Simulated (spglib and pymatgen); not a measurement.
Space group Fm-3m (No. 225); a = 7.0898 Å, b = 7.0898 Å, c = 7.0898 Å, α = 90.00°, β = 90.00°, γ = 90.00°

```csv
atom,site,symmetry,x,y,z
Ba,4a,m-3m,0.0000,0.0000,0.0000
Te,4b,m-3m,0.5000,0.5000,0.5000
```

The cell is strained by -3 % along [111]; perpendicular directions and fractional coordinates are kept.

### Question
What space group results, and how do the sites split?

### Answer
Trigonal, point group -3m (order 12, from 48), Pearson symbol hR2. Geometry alone; nothing is said of energy. Sites in one of the equivalent settings:

Space group R-3m, hexagonal axes (No. 166); a = b = 5.013 Å, c = 11.912 Å, α = β = 90.00°, γ = 120.00°

```
atom  site  symmetry       x       y       z
----  ----  --------  ------  ------  ------
Ba      3a       -3m  0.0000  0.0000  0.0000
Te      3b       -3m  0.0000  0.0000  0.5000
```

Structure: Materials Project mp-1000, relaxed with DFT. By spglib and pymatgen, symprec 0.01 Å.
